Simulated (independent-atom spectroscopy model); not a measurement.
## X-ray reflectivity of Be / La₂O₃ / MgO / Ni / Si

Simulated: specular X-ray reflectivity by Parratt recursion with Névot-Croce roughness and Henke factors; no beam divergence or background; θ is the grazing angle of incidence, not 2θ. Photon energy 8047.8 eV; layers from the top.

```tsv
layer	density (g/cm³)	thickness (nm)	roughness of its top (nm)
Be	1.81	18.3	0.85
La₂O₃	5.94	37.2	0.99
MgO	3.25	1.76	0.59
Ni	7.89	44.5	0.34
Si	2.33	substrate	0.83
```

(θ (°), log₁₀ R): (0.060, 0.00), (0.070, 0.00), (0.080, 0.00), (0.090, 0.00), (0.100, 0.00), (0.110, 0.00), (0.120, 0.00), (0.130, 0.00), (0.140, 0.00), (0.150, 0.00), (0.160, -0.01), (0.170, -0.01), (0.180, -0.01), (0.190, -0.02), (0.200, -0.03), (0.210, -0.04), (0.220, -0.06), (0.230, -0.10), (0.240, -0.15), (0.250, -0.21), (0.260, -0.25), (0.270, -0.27), (0.280, -0.27), (0.290, -0.28), (0.300, -0.30), (0.310, -0.35), (0.320, -0.43), (0.330, -0.53), (0.340, -0.64), (0.350, -0.82), (0.360, -1.20), (0.370, -1.20), (0.380, -1.02), (0.390, -1.36), (0.400, -1.45), (0.410, -2.46), (0.420, -2.22), (0.430, -2.18), (0.440, -2.24), (0.450, -1.56), (0.460, -1.44), (0.470, -1.74), (0.480, -2.00), (0.490, -1.83), (0.500, -2.18), (0.510, -2.76), (0.520, -1.81), (0.530, -1.63), (0.540, -1.84), (0.550, -2.11)

The reflectivity stays below one half from 0.31° on. Away from its ends the grid shows 5 minima deeper than 0.02 in log₁₀ R, and log₁₀ R is -2.1 at 0.55°.
